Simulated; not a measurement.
BaO:
```
BaO
1.0
    0.00000     2.77184     2.77184
    2.77184     0.00000     2.77184
    2.77184     2.77184     0.00000
Ba O
1 1
Cartesian
  0.00000   0.00000   0.00000
  2.77184   2.77184   2.77184
```

Relaxed with r²SCAN.

### Question
Map the electron localisation function on the plane through (0.000, 0.000, 0.000) spanned by u = [1, 0, 0] and v = [0, 1, -1] in lattice vectors, from the unnamed program at the r²SCAN level (PAW).

### Answer
x is the fraction of u, y of v (the angle between them is 90°; rows are the nearest grid lines); atoms in the plane: Ba at (0.00, 0.00), O at (0.50, 0.50).
```
|000799841000148997000|
|002899730000037998200|
|026999620000026999620|
|789997310121013799987|
|999974112454211479999|
|999741125777521147999|
|876311268999862113678|
|432112689999986211234|
|100025899888998520001|
|000147998656899741000|
|000257998535899752000|
|000147998656899741000|
|100025899888998520001|
|432112689999986211234|
|876311268999862113678|
|999741125777521147999|
|999974112454211479999|
|789997310121013799987|
|026999620000026999620|
|002899730000037998200|
|000799841000148997000|
```
Scale: ten equal steps from -0.003 (start of '0') to 0.867 (end of '9'), in the order '0123456789'; x runs from 0.000 to 1.00, y from 0.000 (bottom) to 1.00 (top).

The density is the valence pseudo-density with augmentation charge, so density and ELF within about 1 Å of a nucleus are not all-electron values.

Space group Fm-3m (rock salt). The cell was relaxed with r²SCAN under the symmetry of its start. Spin–orbit coupling is left out wherever it is not named.

Potentials: the earlier of the program's two PAW sets. The files were generated under PBE; for other functionals the program regenerates the frozen cores, and for LDA and PBEsol the local potential too.
